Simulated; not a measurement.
Given:

K2O (anti-fluorite, Fm-3m), a = 6.3354 Å, b = 6.3354 Å, c = 6.3354 Å, α = 90.00°, β = 90.00°, γ = 90.00°; the cell used has 3 atoms.

This is the PBEsol-relaxed structure.

Q: All from DFT-PBEsol with PAW potentials, unless another level is named. Predict the highest zone-centre frequency (without LO–TO term).

A: 6.15 THz.

Q: Next, the Hill bulk and shear moduli?

A: 30.9 and 14.2 GPa.

The PBEsol relaxation kept the symmetry of its start; of distortions, only those at the zone centre were tested.

Potentials: the later of the program's two PAW sets.
